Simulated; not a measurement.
Sc2NS2:
```
CELL_PARAMETERS angstrom
      3.32121     0.00000     0.00000
     -1.66061     2.87626     0.00000
      0.00000     0.00000    38.00000
ATOMIC_POSITIONS crystal
  S  0.33333 0.66667 0.42319
  Sc 0.66667 0.33333 0.46657
  N  0.00000 0.00000 0.50000
  Sc 0.33333 0.66667 0.53343
  S  0.66667 0.33333 0.57681
```
The layer is periodic in x and y and isolated along z.

Relaxed with r²SCAN+D4.

Task: All from the unnamed program at the r²SCAN+D4 level (PAW), unless another level is named. Give the electronic character.

Result: metallic.

Task: And the work function?

Result: 7.17 eV.

Space group P-3m1 (M2XT2 MXene (fcc sites)-type). The layer was typed in or built on a layer type; whether it exists free-standing was not checked. Symmetry was held in the r²SCAN+D4 relaxation; its stability against distortions is not shown here. The workflow began spin-polarised and lost its moments.

Potentials: the later of the program's two PAW sets.
